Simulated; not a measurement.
**Computed energy against volume: CaO (rock salt)**

CaO (rock salt), conventional cell a = b = c = 4.7670 Å, α = β = γ = 90.00°. The calculation uses the primitive cell of 2 atoms, to which meshes and values per cell refer.

E(V) scan at fixed shape, V₀ the volume above. Symmetry pins the atoms to their sites.

All values below come from PBEsol (plane waves to 420 eV, PAW, scalar-relativistic). k mesh 12×12×12 (Γ-centred), Fermi-Dirac smearing 0.05 eV. The energy includes the smearing's −TS. Stress and pressure are positive under compression. CaO was relaxed with its symmetry unable to fall. The relaxation of CaO began in Cmce and ended in this group. ΔE is measured from the relaxed starting cell.

| V (Å³/cell) | ΔE (meV/atom) | P (GPa) |
|---|---|---|
| 22.75 | 170.9 | 29.5 |
| 23.47 | 112.2 | 22.6 |
| 24.19 | 68.1 | 16.7 |
| 24.91 | 36.4 | 11.6 |
| 25.64 | 15.4 | 7.1 |
| 26.36 | 3.7 | 3.3 |
| 27.08 | 0.0 | 0.0 |
| 27.80 | 3.3 | -2.9 |
| 28.53 | 12.6 | -5.4 |
| 29.25 | 27.2 | -7.5 |
| 29.97 | 46.2 | -9.4 |
| 30.69 | 69.2 | -11.0 |
| 31.41 | 95.6 | -12.4 |

Derived quantities:

| Property | Value |
|---|---|
| Pressure at the smallest volume | 29.5 GPa |
| Energy cost of the largest compression | 170.9 meV/atom |
| Energy cost of the largest expansion | 95.6 meV/atom |
| Bulk modulus B₀ (third-order Birch-Murnaghan fit) | 115 GPa |
| Pressure derivative B₀′ (fit) | 4.4 |
| Equilibrium volume of the fit | 13.54 Å³/atom |
| Pressure for 5 % compression (fit) | 6.6 GPa |

The 13 points together took very roughly 30 core-seconds.

(A scan under strain: stresses follow from slopes of the energy per volume, elastic moduli from its curvatures.)
